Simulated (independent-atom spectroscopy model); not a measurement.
Simulated ion backscattering from a thin film (Rutherford cross sections with L'Ecuyer screening, mean atomic weights, no energy loss or resonances); ideal resolution, and atoms about as light as the ion give no peak. Conditions: 0.3 MeV ¹H ions, scattering angle 150°.

Question: Which composition gives this spectrum?

```
energy (keV)  relative intensity
       262.4                0.39
       288.5                10.5
       293.7               100.0
```

In this model the signal per atom, relative to the largest, is 0.0395 for the peak at 262.4, 0.349 for the peak at 288.5, 1.00 for the peak at 293.7.

A. Hf₉SiMo₄
B. Hf₁₀SiMo₃
C. HfSiMo
D. Hf₂SiMo₃

Answer: B. Assignments: 262.4 Si, 288.5 Mo, 293.7 Hf. Intensity over signal per atom gives Si 0.39/0.0395 ≈ 10, Mo 10.5/0.349 ≈ 30, Hf 100.0/1.00 ≈ 100, in the ratio 1 : 3 : 10.
